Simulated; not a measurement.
A calculation with the unnamed code. Plane-wave DFT: an element X is put into a periodic supercell of the crystal below and the atoms relax. X is one of the candidates, and is told by the neutral defect's formation energy over the elements (uncorrected), its moments where the run had spin, and its relaxed neighbours, eight at most.

```
cell
1.0
     2.0672    1.1935    6.7652
    -2.0672    1.1935    6.7652
     0.0000   -2.3869    6.7652
Eu S Se
2 1 1
Direct
  0.7535 0.7535 0.7535
  0.2465 0.2465 0.2465
  0.5000 0.5000 0.5000
  0.0000 0.0000 0.0000
```

- host atoms in supercell: 16
- functional: PBEsol
- wave cutoff: 420 eV
- k mesh: 3, 3, 3
- k shift: 0, 0, 0 mesh steps
- gaussian smearing: 0.05 eV
- start displacement: 0.03 angstrom
- electrons started on: no chosen atoms
- candidate elements: Ca, Cu, Br, Y, Zr, Hf
- found formation energy: 0.328 eV
- found moment change of cell: -6.9 muB
- found absolute moment of cell: 49.48 muB
- found largest move from host sites: 0.074 angstrom
- found added atom moment: 0.04 muB

```
supercell vector  supercell times a (host cell vectors)  supercell times b (host cell vectors)  supercell times c (host cell vectors)
               A                                      0                                     -2                                      2
               B                                     -2                                      0                                      2
               C                                     -1                                     -1                                      1
```

| change element | change kind | change place a (host cell vectors) | change place b (host cell vectors) | change place c (host cell vectors) |
| --- | --- | --- | --- | --- |
| X | on Eu | -1.2465 | -1.2465 | 1.7535 |

| found neighbour element | found neighbour distance (angstrom) |
| --- | --- |
| S | 2.81 |
| S | 2.81 |
| S | 2.811 |
| Se | 2.91 |
| Se | 2.911 |
| Se | 2.911 |

Which element is X?

Y.

Caveats: 4f shell without a U, which puts 4f levels too near the Fermi level; open f or d shells may hold a state above the lowest; one random start near the defect, so other minima are possible; the supercell is small.

Wall time of the runs: PBEsol single point (16 atoms), 19 s; PBEsol cell relaxation (4 atoms), 76 s; PBEsol relaxation (16 atoms), 4.8 min. They ran on 8 threads of Arm Neoverse V1. Launch command: `dft run input.yaml --threads 8 --pin off --max-ram 14336MiB --backend cpu --events-out ev --progress --plain --runs-dir out`. This isn't a like-for-like benchmark. The machines were shared, so the times are rough. The program was a development build.
